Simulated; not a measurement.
Polymorphs of ZnO, each relaxed with r²SCAN in a plane-wave PAW code:

A: NiAs type (P6_3/mmc), a = 2.9772 Å, b = 2.9772 Å, c = 5.1261 Å, α = 90.00°, β = 90.00°, γ = 120.00°

B: rock salt (Fm-3m), a = b = c = 4.268 Å, α = β = γ = 90.00°

C: wurtzite (P6_3mc), a = 3.2349 Å, b = 3.2349 Å, c = 5.2122 Å, α = 90.00°, β = 90.00°, γ = 120.00°

D: CsCl type (Pm-3m), a = b = c = 2.645 Å, α = β = γ = 90.00°

Q: Order them by energy per atom at 0 K (lowest first) at the level r²SCAN.

A: C (+0 meV/atom), B (+101 meV/atom), A (+195 meV/atom), D (+740 meV/atom)

Q: Give each one's gap.

A: A 1.35 eV; B 1.56 eV; C 1.23 eV; D no gap.

Constructed cells (a structure type filled with these elements, in neither database checked): D. Not the usual ambient phase: A; B; D. Unstable at this level: D. All cells were relaxed under the symmetry of their starts (and spin orders); stability against distortions was not tested throughout.

Energies hold the estimated change up to a 700 eV cutoff; steps of a few meV lie near the error of the meshes.

Potentials: the earlier of the program's two PAW sets.
